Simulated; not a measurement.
ScPdN2 (R-3m), relaxed and computed with several functionals (plane waves, PAW).

```csv
functional,a (Å),c (Å),V (Å³/atom),ΔH_f (eV/atom),B₀ by P(V) fit (GPa)
r²SCAN,3.255,17.825,13.63,-0.22,124
PBE,3.284,17.833,13.88,-0.12,114
PBEsol,3.229,17.697,13.32,-0.20,123
```

Typed or built starts, not in the databases checked: ScPdN2, R-3m (Sc on 3b, Pd on 3a, N on 6c). All cells were relaxed under the symmetry of their starts (and spin orders); stability against distortions was not tested throughout. Rows with no word on spin ran without spin polarisation. Spin–orbit coupling is left out wherever it is not named.

Potentials: the later of the program's two PAW sets.

The program is a plane-wave DFT code.

Formation energies count from the lowest solids of the elements computed at the same level, not from gases.
